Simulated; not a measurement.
TaAl:
```yaml
crystal:
  lattice:
    - [3.19621, 0.00000, 0.00000]
    - [0.00000, 3.19621, 0.00000]
    - [0.00000, 0.00000, 3.19621]
  atoms:
    - { symbol: Ta, position: [0.00000, 0.00000, 0.00000] }
    - { symbol: Al, position: [0.50000, 0.50000, 0.50000] }
```

Relaxed with PBEsol. Special points in fractions of this cell's reciprocal vectors: Γ (0.000, 0.000, 0.000); X (0.000, 0.500, 0.000); M (0.500, 0.500, 0.000); R (0.500, 0.500, 0.500).

**Question.** List the band energies nearest the Fermi level at these points for PBEsol in a plane-wave PAW code.

**Answer.** In eV from the Fermi level; about four levels below and three above (degenerate sets whole), none deeper than 8.9 eV; points with the same levels are listed once.

| k | below | above |
|---|---|---|
| Γ | -2.65 -2.65 | 2.62 2.62 2.62 |
| X | -5.93 -1.53 -0.37 -0.37 | 3.09 4.71 5.74 |
| M | -6.10 -2.86 -1.98 -1.98 | 0.52 0.52 4.75 |
| R | -4.27 -4.27 -4.27 | 0.13 3.30 3.30 3.30 |

Space group Pm-3m (CsCl type). The start of the workflow was typed in or built on a structure type; neither database checked (COD, Materials Project) lists it. Its standing as an ambient phase is unchecked. The PBEsol relaxation kept the symmetry of its start. At this level the phase is mechanically unstable. The run is not spin-polarised. Scalar-relativistic: spin–orbit coupling is off unless named, which matters more the heavier the elements.

Potentials: the earlier of the program's two PAW sets. The files were generated under PBE; for other functionals the program regenerates the frozen cores, and for LDA and PBEsol the local potential too.
